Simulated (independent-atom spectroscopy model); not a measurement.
# Angle-resolved photoemission from 0.54 nm NiO on SrTiO₃

Model calculation of the angle-resolved photoelectron peak ratio of a uniform film on a substrate, with effective attenuation lengths from TPP-2M inelastic mean free paths (nominal band gaps) corrected for elastic scattering by the single-scattering albedo, Dirac-Hartree-Slater cross sections, magic-angle geometry in the dipole approximation. Angles are from the surface normal. Film NiO (6.41 g/cm³) on SrTiO₃ (5.12 g/cm³), photon energy 1253.6 eV, peaks Ni 2p3/2 (film) and Ti 2p3/2 (substrate).

Attenuation lengths: 0.719 nm for the film peak in the film, 1.26 nm for the substrate peak in the film and 1.37 nm in the substrate.

The ratio is R = R∞·[1 − exp(−d/(L_f cos θ))]/exp(−d/(L_s cos θ)), with L_f and L_s the first two lengths and R∞ = 4.319 the ratio of the bulk signals, which holds the third.

```tsv
emission angle (°)	film/substrate ratio
0	3.51
10	3.57
20	3.76
30	4.12
40	4.73
45	5.19
50	5.81
55	6.68
```
